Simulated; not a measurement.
Unnamed-code input:

Unnamed-code input:
```yaml
crystal:
  lattice:
    - [1.9690776297, -5.2757391096, 0.0]
    - [1.9690776297, 5.2757391096, 0.0]
    - [0.0, 0.0, 3.8785553169]
  atoms:
    - { symbol: Te, position: [0.6439852734, 0.3560147266, 0.75] }
    - { symbol: Pt, position: [0.8984601947, 0.1015398053, 0.75] }
    - { symbol: Te, position: [0.3560147266, 0.6439852734, 0.25] }
    - { symbol: Pt, position: [0.1015398053, 0.8984601947, 0.25] }
kpoints:
  mp_grid: { grid: [11, 11, 11] }
basis: { xc_grid: 2 }
hamiltonian:
  xc: pbesol
  pseudopotentials: { paw: { folder: ./paw }, kind: paw }
scf:
  occupations: { method: gaussian, width: 0.05 }
relax:
  f_tol: 0.002
  max_steps: 60
  cell: { stress_tol: 0.008 }
output: { eigenvalues: true }
```

Output (shortened):

```
Relaxation: its limit of steps is 60 (relax.max_steps)
Pseudopotentials: kind: paw
Pseudopotential: Te, paw, valence charge 16
Pseudopotential: Pt, paw, valence charge 18
Functional definition: PBEsol
Crystal: 4 atoms, lattice volume = 80.584 Å³
Basis set: ecut = 420 eV, 1591 PW (Γ), exchange–correlation on 80×80×54 points (8 copies of the dense FFT grid, shifted against one another)
Bands: 41, of which v1, the nominal top of the filled ones, is band 34 counted from 1 (33 counted from 0)
Symmetry: 8 space group operations
Space group: Cmcm (ITA 63), of the structure as read, at distance tolerance 4.3e-5 Å
k-points: 216 of 1331
PAW frozen core: Te, regenerated for the run's functional, and the local potential with it
PAW frozen core: Pt, regenerated for the run's functional, and the local potential with it
Initial density: superposition of atomic densities (chi_scale 0.1, normalization cell, long waves kept (reshape's long-wave potential 0.00 eV rms))
Initial wavefunctions: pseudopotential atomic-orbital guess
Eigensolver: davidson
Functional: x = pbesol(κ = 0.804, μ = 0.12345679012345678), c = pbesol(β = 0.046)
all-band conjugate gradients solve this SCF's bands
SCF 1 converged in 8 iterations: F = -38574.559685 eV  dr2 = 1.78e-8
relax step   1: F+E_penalty+E_count = -38574.55968494 eV  Δ(F+E_penalty+E_count) = +0.000e0 eV  max|allowed force component| = 2.230e-2 eV/Å  Δτ_max = 0.0000 Å  P = +0.130 GPa  Ω = 80.584 Å³  (8 SCF iters, dr2 threshold 1.00e-7 eV, accepted)
density extrapolation: transplant  |δρ|_rms = 3.238e-2 e/Å³  SAD shift = 6.040e-2 e/Å³
Crystal: 4 atoms, lattice volume = 80.695 Å³
Basis set: ecut = 420 eV, 1595 PW (Γ), exchange–correlation on 80×80×54 points (8 copies of the dense FFT grid, shifted against one another)
Initial density: handed on by an earlier stage of this run
Initial wavefunctions: those handed on with the density
SCF 2 converged in 6 iterations: F = -38574.557025 eV  dr2 = 6.77e-9
relax step   2: F+E_penalty+E_count = -38574.55702523 eV  Δ(F+E_penalty+E_count) = +2.660e-3 eV  max|allowed force component| = 1.703e-1 eV/Å  Δτ_max = 0.0208 Å  P = -0.205 GPa  Ω = 80.695 Å³  energy of the carried Pulay correction = -3.878e-5 eV  (6 SCF …
density extrapolation: transplant  |δρ|_rms = 3.220e-2 e/Å³  SAD shift = 4.722e-2 e/Å³
Crystal: 4 atoms, lattice volume = 80.652 Å³
SCF 3 converged in 10 iterations: F = -38574.559990 eV  dr2 = 8.95e-14
relax step   3: F+E_penalty+E_count = -38574.55999043 eV  Δ(F+E_penalty+E_count) = -3.055e-4 eV  max|allowed force component| = 1.334e-2 eV/Å  Δτ_max = 0.0045 Å  P = -0.027 GPa  Ω = 80.652 Å³  energy of the carried Pulay correction = -2.392e-5 eV  (10 SCF iters, accepted)
density extrapolation: transplant  |δρ|_rms = 3.232e-2 e/Å³  SAD shift = 3.182e-3 e/Å³
Crystal: 4 atoms, lattice volume = 80.591 Å³
SCF 4 converged in 6 iterations: F = -38574.560057 eV  dr2 = 4.91e-11
relax step   4: F+E_penalty+E_count = -38574.56005724 eV  Δ(F+E_penalty+E_count) = -6.681e-5 eV  max|allowed force component| = 7.881e-3 eV/Å  Δτ_max = 0.0010 Å  P = +0.070 GPa  Ω = 80.591 Å³  energy of the carried Pulay correction = -2.790e-6 eV  (6 SCF …
density extrapolation: transplant  |δρ|_rms = 3.233e-2 e/Å³  SAD shift = 1.446e-3 e/Å³
Crystal: 4 atoms, lattice volume = 80.634 Å³
SCF 5 converged in 6 iterations: F = -38574.560062 eV  dr2 = 8.24e-12
relax step   5: F+E_penalty+E_count = -38574.56006182 eV  Δ(F+E_penalty+E_count) = -4.580e-6 eV  max|allowed force component| = 1.014e-3 eV/Å  Δτ_max = 0.0003 Å  P = -0.005 GPa  Ω = 80.634 Å³  energy of the carried Pulay correction = -1.775e-5 eV  (6 SCF …
density extrapolation: transplant  |δρ|_rms = 3.231e-2 e/Å³  SAD shift = 5.112e-4 e/Å³
Crystal: 4 atoms, lattice volume = 80.633 Å³
SCF 6 converged in 8 iterations: F = -38574.560063 eV  dr2 = 1.37e-15
relax step   6: F+E_penalty+E_count = -38574.56006338 eV  Δ(F+E_penalty+E_count) = -1.560e-6 eV  max|allowed force component| = 8.844e-4 eV/Å  Δτ_max = 0.0001 Å  P = -0.003 GPa  Ω = 80.633 Å³  energy of the carried Pulay correction = -1.729e-5 eV  (8 SCF …
Crystal: 4 atoms, lattice volume = 80.633 Å³
Initial wavefunctions: pseudopotential atomic-orbital guess (no wavefunctions were taken with the density)
SCF 7 converged in 9 iterations: F = -38574.560077 eV  dr2 = 1.86e-17
relax step   7: F+E_penalty+E_count = -38574.56007743 eV  Δ(F+E_penalty+E_count) = -1.406e-5 eV  max|allowed force component| = 8.788e-4 eV/Å  Δτ_max = 0.0000 Å  P = -0.003 GPa  Ω = 80.633 Å³  stress off target by 3.69e-3 GPa  SCF on the basis re-selected at …
SCF converged after 9 iterations
Stability not checked: this state was not tested for a lower state beside it, because too few of the mixer's solves of this state at the end of the SCF gave a …
Free energy (F): -38574.560077 eV
Harris-Foulkes:  -38574.560077 eV  (|F-HF|=7.28e-12)
Internal energy: -38574.557960 eV  (E = F + TS)
E sigma→0 (E₀):  -38574.559018 eV
Entropy (-TS):   -0.002118 eV (-0.529 meV/atom)
Fermi energy:    17.139144 eV
--- Per-component energies (eV) ---
  E_band       = -763.882194
  E_kinetic    = 1545.913214
  E_local      = -6012.248457  (includes V_loc(G=0)·N_el)
  E_nonlocal   = 548.656961
  E_hartree    = 2665.161963
  E_xc         = -708.699025
  E_vxc        = -750.228174  (∫ρ·V_xc dr)
  E_paw        = -27875.614529  (= ΣΔE_a)
  E_vpaw       = -1426.302058  (= ΣTr[D̂ρ^β])
  E_aug_tail   = 0.002396  (compensation charges beyond the density's cutoff)
  E_ewald      = -8739.054166
  E_core_change = 1.323685  (= ΣΔE_core)
  E_smearing   = -0.002118  (= −TS)
  E_closure    = 0.000000  (closes the sum)
  Σ components = -38574.560077   (vs F -38574.560077, Δ=0.00e0)
--- Forces (eV/Å), atoms counted from 1 ---
  atom   1  Te     0.00000000    -0.00011169     0.00000000
  atom   2  Pt     0.00000000     0.00087876     0.00000000
  atom   3  Te     0.00000000     0.00011169     0.00000000
  atom   4  Pt     0.00000000    -0.00087876     0.00000000
  max |Σ_I F_I| component: 0.00e0 eV/Å
--- Stress (GPa, compression-positive) ---
       -0.003687       0.000000       0.000000
        0.000000      -0.002545       0.000000
        0.000000       0.000000      -0.002622
  P = ⅓ Tr σ = -0.0030 GPa (-0.030 kbar)
  The stress holds the Pulay correction. Without it, at fixed plane waves, as pw.x and ABINIT print it: P = -0.0587 GPa
  The stress includes an estimate of the error left by incomplete SCF convergence (largest component  0.0000 GPa; it does not cover the PAW one-centre terms).
--- Band table (eV; the first three rows and the last of 216) ---
  k-point 0: bands = ["-81.2871", "-81.2811", "-35.5115", "-35.4522", "-35.4307", "-35.4016", "-35.3879", "-35.3876", "-20.6008", "-20.6007", "-20.5968", "-20.5876", "-20.5863", "-20.5799", "-20.5770", "-20.5727", "-20.5698", "-20.5658", "2.7927", "5.4613", …
  k-point 1: bands = ["-81.2869", "-81.2812", "-35.5110", "-35.4571", "-35.4266", "-35.4013", "-35.3884", "-35.3879", "-20.6009", "-20.6007", "-20.5968", "-20.5881", "-20.5859", "-20.5793", "-20.5763", "-20.5725", "-20.5695", "-20.5663", "2.8686", "5.4816", …
  k-point 2: bands = ["-81.2866", "-81.2815", "-35.5096", "-35.4663", "-35.4191", "-35.4005", "-35.3897", "-35.3888", "-20.6010", "-20.6006", "-20.5967", "-20.5893", "-20.5847", "-20.5777", "-20.5746", "-20.5720", "-20.5688", "-20.5675", "3.0922", "5.5187", …
  k-point 215: bands = ["-81.2844", "-81.2836", "-35.4995", "-35.4937", "-35.4004", "-35.3967", "-35.3958", "-35.3937", "-20.6009", "-20.5996", "-20.5947", "-20.5928", "-20.5778", "-20.5773", "-20.5735", "-20.5723", "-20.5667", "-20.5663", "4.8915", "5.0793", …
  band table: 41 of 41 bands, residual norms ≤ 1.0e-3 eV
--- Relaxed structure (6 steps of the walk, 5 accepted, 1 SCFs on fresh bases) ---
  F+E_penalty+E_count = -38574.56007743 eV   max|allowed force component| = 8.788e-4 eV/Å   (the final SCF, on the basis selected at the relaxed cell)
to start a new deck from the relaxed geometry:
  cell:  # Å, volume = 80.6330 Å³
    - [1.9686318268622887, -5.263493662108572, 0.0]
    - [1.9686318268622887, 5.263493662108572, 0.0]
    - [0.0, 0.0, 3.8908496354936655]
  atoms:
    - { symbol: Te, position: [0.6435922735669488, 0.3564077264330512, 0.75] }
    - { symbol: Pt, position: [0.8984654971863961, 0.10153450281360415, 0.75] }
    - { symbol: Te, position: [0.3564077264330512, 0.6435922735669488, 0.24999999999999997] }
    - { symbol: Pt, position: [0.10153450281360415, 0.8984654971863961, 0.24999999999999997] }
```

Cost: about 8 core-minutes (a rough figure) on shared cores.

The start of the workflow was typed in or built on a structure type; neither database checked (COD, Materials Project) lists it. COD files the formula under space group No. 166, 194. Its standing as an ambient phase is unchecked. Symmetry was held in the PBEsol relaxation; whether a distortion lowers the energy is not shown. No spin polarisation was allowed. Scalar-relativistic: spin–orbit coupling is off unless named, which matters more the heavier the elements.

Potentials: the earlier of the program's two PAW sets. The files were generated under PBE; for other functionals the program regenerates the frozen cores, and for LDA and PBEsol the local potential too.

The unnamed code is a plane-wave DFT program.
